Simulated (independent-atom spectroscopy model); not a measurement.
Simulated: angle-resolved photoelectron peak ratio of a uniform film on a substrate, with effective attenuation lengths from TPP-2M inelastic mean free paths (nominal band gaps) corrected for elastic scattering by the single-scattering albedo, Dirac-Hartree-Slater cross sections, magic-angle geometry in the dipole approximation. Angles are from the surface normal. Film SnO₂ (6.53 g/cm³) on SiC (3.21 g/cm³), photon energy 1486.7 eV, peaks Sn 3d5/2 (film) and C 1s (substrate).

Attenuation lengths: 1.51 nm for the film peak in the film, 1.76 nm for the substrate peak in the film and 2.32 nm in the substrate.

Q: The model is R = R∞·[1 − exp(−d/(L_f cos θ))]/exp(−d/(L_s cos θ)), with L_f and L_s the lengths of the film and substrate peaks in the film, and R∞ = 5.162 the ratio of the two bulk signals. How thick is the film?

```
emission angle (°)  film/substrate ratio
                 0                  14.9
                10                  15.3
                20                  16.6
                30                  19.3
                40                  24.5
                45                  29.0
                50                  35.8
                55                  46.9
```

A: d = 2.3 nm. At normal emission 1 − exp(−d/L_f) = 0.782 and exp(−d/L_s) = 0.271, which gives R ≈ 14.9.
